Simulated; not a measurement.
# Two runs on P

The cell is the one relaxed in the Materials Project (mp-157), not relaxed further here; entries there can be hypothetical.

First run: DFT, LDA, PAW with the program's default frozen-core files, scalar-relativistic.

Command: `dft run input.yaml --threads 1 --pin off --max-ram 4096MiB --backend cpu --events-out ev --progress --plain --runs-dir out` The run took about 81 s on 1 thread of a shared machine.

```yaml
crystal:
  lattice:
    - [1.6477431241, -5.4650377251, 0.0]
    - [1.6477431241, 5.4650377251, 0.0]
    - [0.0, 0.0, 4.54363559]
  atoms:
    - { symbol: P, position: [0.40414313, 0.59585687, 0.91118483] }
    - { symbol: P, position: [0.59585687, 0.40414313, 0.08881517] }
    - { symbol: P, position: [0.09585687, 0.90414313, 0.41118483] }
    - { symbol: P, position: [0.90414313, 0.09585687, 0.58881517] }
kpoints:
  mp_grid: { grid: [13, 13, 9] }
  band_path:
    path:
      - [0.0, 0.0, 0.0]
      - [-0.5, 0.5, 0.0]
      - [-0.2727265073, 0.7272734927, 0.0]
      - [0.2727265073, 0.2727265073, 0.0]
      - [0.0, 0.0, 0.0]
      - [0.0, 0.0, 0.5]
      - [0.2727265073, 0.2727265073, 0.5]
      - [-0.2727265073, 0.7272734927, 0.5]
      - [-0.5, 0.5, 0.5]
    npoints: 8
scf:
  occupations: { method: fermi_dirac, width: 0.03 }
hamiltonian:
  xc: lda
  pseudopotentials: { kind: paw }
output:
  forces: true
  stress: true
  eigenvalues: true
  efg: { contact_densities: true }
  populations: true
  bader: true
  dos: { projected: true, de: 0.2, e_range: [-14, 8] }
  write_density: true
  write_potential: true
  elf: true
  volumetric_format: npy
```

Result: converged; pressure -2.10 GPa; largest force 0.196 eV/Å; gap on the k mesh 0.04 eV (the mesh can miss the band edges); 7 SCF iterations.

The input is then changed:

```diff
@@ -10,5 +10,5 @@
     - { symbol: P, position: [0.90414313, 0.09585687, 0.58881517] }
 kpoints:
-  mp_grid: { grid: [13, 13, 9] }
+  mp_grid: { grid: [6, 6, 4] }
   band_path:
     path:
@@ -24,5 +24,5 @@
     npoints: 8
 scf:
-  occupations: { method: fermi_dirac, width: 0.03 }
+  occupations: { method: tetrahedron_uncorrected }
 hamiltonian:
   xc: lda
@@ -34,9 +34,3 @@
   efg: { contact_densities: true }
   populations: true
-  bader: true
-  dos: { projected: true, de: 0.2, e_range: [-14, 8] }
-  write_density: true
-  write_potential: true
-  elf: true
-  volumetric_format: npy
```

Predict the outcome of the changed run.

It converged; energy at zero smearing +4.8 meV/atom from the first run; pressure -2.05 GPa; largest force 0.205 eV/Å; a gap of under 0.03 eV on the k mesh; 7 SCF iterations.
